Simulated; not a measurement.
MgCdS₂ in space group P3m1 (No. 156; Cd on 1b, S on 1b, Mg on 1c, S on 1c), the unnamed program at the r²SCAN level (PAW), all energies at zero smearing, with the estimated change up to a 700 eV cutoff added, with one set of potentials and settings (totals compare only within such a set). Cell of 4 atoms (1 Cd, 2 S, 1 Mg): -12011.189 eV.

```tsv
element	reference phase	E (eV/atom)
Cd	P6_3/mmc, 2 atoms in the cell	-8268.2565
S	P2/c, 32 atoms in the cell	-905.8150
Mg	P6_3/mmc, 2 atoms in the cell	-1926.4080
```

Formation energy per atom, worked out: (-12011.189 − 1×(-8268.2565) − 2×(-905.8150) − 1×(-1926.4080))/4 = -1.224 eV/atom (-118 kJ per mol of atoms), at 0 K, without zero-point energy or fitted corrections.

The start of the workflow was typed in or built on a structure type; neither database checked (COD, Materials Project) lists it. Whether it is the stable phase at ambient conditions was not checked. Symmetry was held in the r²SCAN relaxation; its stability against distortions is not shown here. The volume moved by 24 % from the start of the relaxation. The references are the lowest solids computed at this level, not always the standard phases.

Potentials: the earlier of the program's two PAW sets. The files were generated under PBE; for other functionals the program regenerates the frozen cores, and for LDA and PBEsol the local potential too.
